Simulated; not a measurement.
Ba$_{2}$CdMoO$_{6}$:
```cif
data_Ba8Cd4Mo4O24
_chemical_formula_sum 'Ba8 Cd4 Mo4 O24'
_space_group_name_H-M_alt 'Fm-3m'
_space_group_IT_number 225
_space_group_name_Hall '-F 4 2 3'
_cell_length_a 8.34826
_cell_length_b 8.34826
_cell_length_c 8.34826
_cell_angle_alpha 90.000
_cell_angle_beta 90.000
_cell_angle_gamma 90.000
loop_
_atom_site_label
_atom_site_type_symbol
_atom_site_symmetry_multiplicity
_atom_site_Wyckoff_symbol
_atom_site_fract_x
_atom_site_fract_y
_atom_site_fract_z
_atom_site_occupancy
Ba1 Ba 8 c 0.25000 0.25000 0.25000 1
Cd1 Cd 4 b 0.50000 0.50000 0.50000 1
Mo1 Mo 4 a 0.00000 0.00000 0.00000 1
O1 O 24 e 0.00000 0.00000 0.22957 1
```
(The calculation used a cell of 10 atoms; values per cell refer to that cell.)

This is the r²SCAN-relaxed structure.

**Question.** All from plane-wave PAW r²SCAN, unless another level is named. Predict the Bader charges.

**Answer.** Ba +1.62, Cd +1.34, Mo +2.86, O -1.24 e.

The workflow started from a Materials Project entry (that database holds measured and hypothetical structures alike); the Crystallography Open Database copy checked does not list it. Its standing as an ambient phase is unchecked. Symmetry was held in the r²SCAN relaxation; whether a distortion lowers the energy is not shown. The run is not spin-polarised. No Hubbard U is applied. Spin–orbit coupling is left out wherever it is not named.

Potentials: the later of the program's two PAW sets.
